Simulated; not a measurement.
**Two inputs for Y**

Cell: a Materials Project structure (computed, not necessarily an observed phase), atoms as given.

```
Y
1.0
     3.64257    0.00000    0.00000
    -1.82128    3.15456    0.00000
     0.00000    0.00000    5.87916
Y
2
Direct
  0.33333 0.66667 0.25000
  0.66667 0.33333 0.75000
```

Atom numbers follow the list; atoms alike are taken as one site, whose name carries the number of the first.

Reference run. All values are calculated (DFT, PBE, plane waves and PAW, scalar-relativistic, 420 eV cutoff, Γ-centred 10×10×6 k-points, Fermi–Dirac smearing 0.05 eV), not measured.

(1) The input is changed as follows: `hamiltonian.xc`: pbe → pbesol; `kpoints.mp_grid.grid`: [10, 10, 6] → [15, 15, 9]; `scf.initial_density.chi_scale`: not typed → 0.1. What happens to V_zz (10²¹ V/m²) and η?

Answers

(1) 

```csv
site,atom,V_zz reference,η reference,V_zz changed,η changed
Y,1,1.91,0.00,1.79,0.00
```

The largest change of V_zz is on Y, from 1.91 to 1.79. SCF iterations: 6 and 6.

On the reference run: With no gap above 0.1 eV, as in a metal, the gradients can converge slowly in k. Without spin–orbit coupling (the program notes it for Y) the gradients can shift by some per cent, and by up to a factor of two, as the program warns.

Time and hardware: of two timed runs behind this (inputs of 2 atoms), the shorter needed 4.4 s of wall time and the longer 10 s, on one thread of Arm Neoverse V1. Launch command: `dft run input.yaml --threads 1 --pin off --max-ram 3072MiB --backend cpu --events-out ev --progress --plain --runs-dir out`. The hosts were shared, so the times are rough. The program was a development build.
